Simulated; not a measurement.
Relaxed Ta2O5 (space group Pmmm):

```yaml
crystal:
  lattice:
    - [3.64920, 0.00000, 0.00000]
    - [0.00000, 3.83711, 0.00000]
    - [0.00000, 0.00000, 6.36506]
  atoms:
    - { symbol: Ta, position: [0.50000, 0.00000, 0.50000] }
    - { symbol: Ta, position: [0.00000, 0.00000, 0.00000] }
    - { symbol: O, position: [0.50000, 0.50000, 0.50000] }
    - { symbol: O, position: [0.00000, 0.00000, 0.67905] }
    - { symbol: O, position: [0.00000, 0.00000, 0.32095] }
    - { symbol: O, position: [0.00000, 0.50000, 0.00000] }
    - { symbol: O, position: [0.50000, 0.00000, 0.00000] }
```

The atoms are displaced by Q × the pattern below (from a DFPT mode at Γ, largest move 1; Q in Å), at fixed cell.

```tsv
atom	x	y	z
Ta1	0.000	0.000	0.053
Ta2	0.000	0.000	0.059
O3	0.000	0.000	-0.081
O4	0.000	0.000	-0.146
O5	0.000	0.000	-0.146
O6	0.000	0.000	0.110
O7	0.000	0.000	-1.000
```

All values below come from LDA (plane waves to 420 eV, PAW, scalar-relativistic). k mesh 9×9×5 (Γ-centred), Fermi-Dirac smearing 0.05 eV. Energies are smeared free energies. Compression counts positive. Spin-orbit coupling is left out, though Ta is heavy. Ta2O5 is run without spin polarisation. Ta2O5 was relaxed with its symmetry unable to fall. This structure of Ta2O5 comes from the Materials Project and wasn't matched to a measured cell, so whether it has been observed is unchecked. ΔE is measured from the undisplaced structure.

```csv
Q (Å),P (GPa),ΔE (meV/cell)
-0.660,?,?
-0.550,-7.4,-605
-0.440,-5.7,-509
-0.330,-3.9,-371
-0.220,-2.1,?
-0.110,-0.6,-63
0.000,0.0,0
0.110,-0.6,-63
0.220,-2.1,?
0.330,-3.9,-371
0.440,-5.7,-509
0.550,-7.4,-605
0.660,?,?
```

Q: What belongs in the gaps?

A: 
- -0.660, P (GPa): -8.7
- -0.660, ΔE (meV/cell): -644
- -0.220, ΔE (meV/cell): -209
- 0.220, ΔE (meV/cell): -209
- 0.660, P (GPa): -8.7
- 0.660, ΔE (meV/cell): -644

(A displaced cell: forces are minus the slopes of the energy, force constants its curvatures, and phonons follow from these.)
